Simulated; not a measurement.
NaCl (NiAs type, P6_3/mmc) under volume change, PBEsol (plane waves, PAW), shape and atoms relaxed at each volume.

```csv
V (Å³/atom),E − E(relaxed) (meV/atom),P (GPa),gap on the k-mesh (eV)
20.475,16.6,2.87,4.74
21.150,7.0,1.75,4.61
21.825,1.6,0.79,4.50
22.500,0.0,0.00,4.39
23.175,1.5,-0.67,4.29
23.850,5.5,-1.25,4.20
24.525,11.8,-1.73,4.12
```

**Question.** What does a third-order Birch–Murnaghan fit give for V₀, B₀ and B′?

**Answer.** V₀ = 22.50 Å³/atom, B₀ = 24.5 GPa, B′ = 4.6.

**Question.** How does the gap respond to pressure near equilibrium?

**Answer.** dE_g/d ln V ≈ -3.4 eV, so dE_g/dP = −(dE_g/d ln V)/B₀ ≈ 140 meV/GPa (for the gap sampled on this mesh).

The workflow started from a Materials Project entry (that database holds measured and hypothetical structures alike); the Crystallography Open Database copy checked does not list it. It is not the phase usual at ambient conditions (space group No. 225). Symmetry was held in the PBEsol relaxation; phonons on a q-mesh show no instability.

Potentials: the later of the program's two PAW sets.
